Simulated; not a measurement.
# Is this ZrNbB2 structure stable?

It was relaxed at this level from a Materials Project cell.

Computed with DFT PBE, scalar-relativistic, plane waves, PAW. Plane waves to 420 eV, a 14×14×14 mesh through Γ for the 4-atom cell and 0.10 eV Gaussian smearing; no spin polarisation.

```cif
data_structure
_symmetry_space_group_name_H-M 'Amm2'
_symmetry_Int_Tables_number 38
_cell_length_a 3.1884
_cell_length_b 3.4144
_cell_length_c 9.1715
_cell_angle_alpha 90.000
_cell_angle_beta 90.000
_cell_angle_gamma 90.000
_cell_volume 99.85
loop_
_atom_site_label
_atom_site_type_symbol
_atom_site_symmetry_multiplicity
_atom_site_Wyckoff_symbol
_atom_site_fract_x
_atom_site_fract_y
_atom_site_fract_z
_atom_site_occupancy
Zr1 Zr 2 a 0.00000 0.00000 0.14828 1
Nb1 Nb 2 b 0.50000 0.50000 0.36190 1
B1 B 2 b 0.50000 0.50000 0.04771 1
B2 B 2 a 0.00000 0.00000 0.44210 1
```

The zero of energy is the elements' standard structures at the same level; no fitted shifts are applied.

Task: These tests were run: energy against the elements; phonons at Γ. What do they show?

Result:

```
                       test                        result
energy against the elements                 −0.74 eV/atom
               phonons at Γ  lowest optical mode 211 cm⁻¹
```

It fails none of these tests. Competing phases weren't compared here. Phonons away from Γ weren't computed.

The run for the phonons used a 14×14×14 k mesh and Fermi–Dirac smearing of 0.15 eV.

Wall time of the runs, where recorded: PBE single point (2 runs, 4 atoms), 4.8 to 21 s each; PBE cell relaxation (4 atoms), 4.8 min; PBE phonon run, 9 min. They ran on one thread of Intel Xeon Platinum 8259CL (Skylake/Cascade Lake). Each time covers all that its run computed. The hosts were shared, so the times are rough. The program was a development build.
